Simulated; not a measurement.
### Question
Band gap from LDA minus that from PBEsol (eV), each on its own relaxed cell (plane waves, PAW; no spin–orbit coupling, no Hubbard U), over 16 phases of the class «oxides of main-group metals» (Si and Zn counted in): what sign and size do you expect?

### Answer
Mean 0.15 eV, median 0.11 eV, mean absolute 0.20 eV; eight in ten lie between -0.08 and 0.41 eV, and 69 % are above zero.

Some cases that may be named, with their rank among the 16 from the lowest: SiO2, P4_12_12 (Si on 4a, O on 8b) -0.02 eV (rank 5); MgZnO2, P3m1 (Mg on 1b, Zn on 1c, O on 1b, O on 1c) 0.13 eV (rank 9); MgO, rock salt 0.42 eV (rank 15); SiO2, rutile 0.46 eV (rank 16).

The phases are those computed here (of each formula those with measured values and the lowest at some level), not a balanced benchmark, and neither functional is the truth. Pairs that end in unlike spin orders or unlike minima (c/a over 6 % apart, 30 % for weakly bound crystals), magnets with 4f shells, solids of gases and phases set aside for tests are left out.

Not the usual ambient phase (for SiO2, quartz): SiO2, rutile; SiO2, P4_12_12 (α-cristobalite, metastable). Standing as an ambient phase not checked: MgZnO2, P3m1 (Mg on 1b, Zn on 1c, O on 1b, O on 1c). Perhaps ordered models of mixed-site phases: MgZnO2, P3m1 (Mg on 1b, Zn on 1c, O on 1b, O on 1c). All cells were relaxed under the symmetry of their starts (and spin orders); stability against distortions was not tested throughout.

Potentials: the later of the program's two PAW sets.

The program is a plane-wave DFT code.
